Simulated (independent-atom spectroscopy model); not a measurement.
# Microprobe k-ratios of Ti₂Cd

Material: Ti₂Cd, density 6.277 g/cm³ (from a cell in the Crystallography Open Database). k-ratios are calculated against notional pure-element standards by Monte Carlo with 8000 tracks; absorption is included, secondary fluorescence is not, and H to Be give no line.

Input settings:

```yaml
task: "epma"
elements: ["Ti", "Cd"]
counts: [2, 1]
density: 6.277   # g/cm^3
beam_energy: 10.0   # keV
take_off_angle: 40   # deg
```

Beam 10 keV at normal incidence, take-off angle 40°.

```tsv
line	mass share (%)	k-ratio	k / mass fraction	escaping fraction	mean depth (nm)
Ti Kα	46.0	0.481	1.05	0.94	110
Cd Lα	54.0	0.503	0.93	0.95	120
```

Run: 0.36 s of CPU time on 1 thread of Intel(R) Xeon(R) Processor @ 2.60GHz (shared host), peak memory 0.87 GiB. The time includes the standards where they had not yet been cached.
